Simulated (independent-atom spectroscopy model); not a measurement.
# X-ray fluorescence of K₇Th₆F₃₁

Material: K₇Th₆F₃₁, density 5.291 g/cm³ (from a DFT-relaxed cell). Calculated with the Sherman equation for a thick sample under monochromatic light: primary fluorescence only, ideal detector. Only a fixed set of main lines is modelled (Kα, Kβ; from Sc Lℓ, Lη, Lα, Lβ1-4,6,15, Lγ1-3; from Gd Mα and Mβ, which are rough), and Siegbahn partners within 80 eV are merged at their weighted mean. Lines under 1 keV or 0.3 % are left out.

Conditions: 15 keV photons, incidence 45°, take-off 45° from the surface.

| energy (keV) | assignment | relative intensity | depth (μm) |
| --- | --- | --- | --- |
| 2.996 | Th Mα1,2 | 100.0 | 2.3 |
| 3.147 | Th Mβ | 74.3 | 2.5 |
| 3.313 | K Kα1,2 | 63.0 | 2.8 |
| 3.590 | K Kβ1,3 | 3.1 | 1.2 |

The depth is the 1/e sampling depth of each line in this geometry.

No peak is listed for F: its lines are not excited, lie outside the range or fall under the cut.
